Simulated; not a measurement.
A starting guess for SiC₂:

```xyz
6
Lattice="3.2400 0.0000 0.0000 0.0000 3.2400 0.0000 0.0000 0.0000 6.4200" Properties=species:S:1:pos:R:3 pbc="T T T"
Si     0.0000     0.0000     1.6050
Si     0.0000     0.0000     4.8150
C      0.0000     1.6200     0.6700
C      1.6200     0.0000     3.8800
C      0.0000     1.6200     5.7500
C      1.6200     0.0000     2.5400
```

What pressure and largest force component does PBE (plane waves, PAW) find here?

11.7 GPa and 0.52 eV/Å.

Cell and atoms are relaxed under the start's symmetry. What changes?

The volume grows by 3.5 % and the energy changes by -77 meV/atom; space group P4_2/mmc. Structure at the end of this first relaxation, on a coarse k-mesh:
```xyz
6
Lattice="3.1829 0.0000 0.0000 0.0000 3.1829 0.0000 0.0000 0.0000 6.8841" Properties=species:S:1:pos:R:3 pbc="T T T"
Si     0.0000     0.0000     1.7210
Si     0.0000     0.0000     5.1631
C      0.0000     1.5915     0.6826
C      1.5915     0.0000     4.1247
C      0.0000     1.5915     6.2015
C      1.5915     0.0000     2.7595
```

The start of the workflow was typed in or built on a structure type; neither database checked (COD, Materials Project) lists it. The cell is hypothetical. Symmetry was held in the PBE relaxation; whether a distortion lowers the energy is not shown. Its formation energy is positive at this level, so the cell is unstable against separation into the elements and could at best be metastable.

Potentials: the earlier of the program's two PAW sets.
